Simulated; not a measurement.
hypothetical WSe2 (rutile)

```xyz
6
Lattice="6.2064 0.0000 0.0000 0.0000 6.2064 0.0000 0.0000 0.0000 3.3844" Properties=species:S:1:pos:R:3 pbc="T T T"
W      3.1032     3.1032     1.6922
W      0.0000     0.0000     0.0000
Se     4.8804     4.8804     1.6922
Se     1.7772     4.4292     0.0000
Se     4.4292     1.7772     0.0000
Se     1.3260     1.3260     1.6922
```

The slice is a (010) plane (indices of the conventional cell) through the point (0.000, 0.000, 0.000) (fractional), spanned by u = [001] and v = [100] in vectors of this cell: u (3.38 Å) and v (6.21 Å, at 90° to u). It covers one period; positions are fractions (u, v).

All values below come from PBE (plane waves to 420 eV, PAW, scalar-relativistic). k mesh 8×8×14. Inside the PAW spheres the values are not all-electron values, and peaks at nuclei hang on which shells count as valence. Spin-orbit coupling is left out, though W is heavy. WSe2 is run without spin polarisation. WSe2 was placed on the rutile prototype; in this space group it isn't among the measured cells at hand, so it is a hypothetical phase, unless it forms under other conditions; the measured ambient cells at hand have space group No. 194. WSe2 was relaxed with its symmetry unable to fall.

Task: Sketch the electrostatic potential energy of an electron, from the cell's mean on this plane as a map.

Result: 
| v \ u | 0.00 | 0.15 | 0.31 | 0.46 | 0.62 | 0.77 | 0.92 |
|---|---|---|---|---|---|---|---|
| 0.88 | x | x | 0.9 | 4.9 | 3.8 | <0.0 | x |
| 0.75 | 5.5 | 6.2 | 6.4 | 5.6 | 6.0 | 6.5 | 5.7 |
| 0.62 | 8.5 | 8.5 | 8.4 | 8.1 | 8.2 | 8.5 | 8.5 |
| 0.50 | 8.9 | 9.0 | 9.0 | 8.9 | 8.9 | 9.0 | 8.9 |
| 0.38 | 8.5 | 8.5 | 8.4 | 8.1 | 8.2 | 8.5 | 8.5 |
| 0.25 | 5.5 | 6.2 | 6.4 | 5.6 | 6.0 | 6.5 | 5.7 |
| 0.12 | x | x | 0.9 | 4.9 | 3.8 | <0.0 | x |
| 0.00 | x | x | <0.0 | 4.3 | 0.9 | x | x |

Values: electrostatic potential energy of an electron, from the cell's mean, in eV. Points within 1 Å of a nucleus are blanked (x), as the pseudised field means little there. Values under 0 eV are set to 0. The zero, the cell's mean, hangs on the PAW cores.
